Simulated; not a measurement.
A starting guess for La3In:

```xyz
4
Lattice="5.0854 0.0000 0.0000 0.0000 5.0854 0.0000 0.0000 0.0000 5.0854" Properties=species:S:1:pos:R:3 pbc="T T T"
La     0.0000     2.5427     2.5427
La     2.5427     0.0000     2.5427
La     2.5427     2.5427     0.0000
In     0.0000     0.0000     0.0000
```

Q: What pressure does DFT-r²SCAN with PAW potentials find here?

A: -0.3 GPa.

Q: Cell and atoms are relaxed under the start's symmetry. What changes?

A: The volume shrinks by 0.7 % and the energy changes by 0 meV/atom; space group Pm-3m. Structure at the end of this first relaxation, on a coarse k-mesh:
```xyz
4
Lattice="5.0729 0.0000 0.0000 0.0000 5.0729 0.0000 0.0000 0.0000 5.0729" Properties=species:S:1:pos:R:3 pbc="T T T"
La     0.0000     2.5364     2.5364
La     2.5364     0.0000     2.5364
La     2.5364     2.5364     0.0000
In     0.0000     0.0000     0.0000
```

The workflow started from an entry of the Crystallography Open Database (COD). Whether it is the stable phase at ambient conditions was not checked. The r²SCAN relaxation kept the symmetry of its start; whether a distortion lowers the energy is not shown. Scalar-relativistic: spin–orbit coupling is off unless named, which matters more the heavier the elements.

Potentials: the later of the program's two PAW sets.
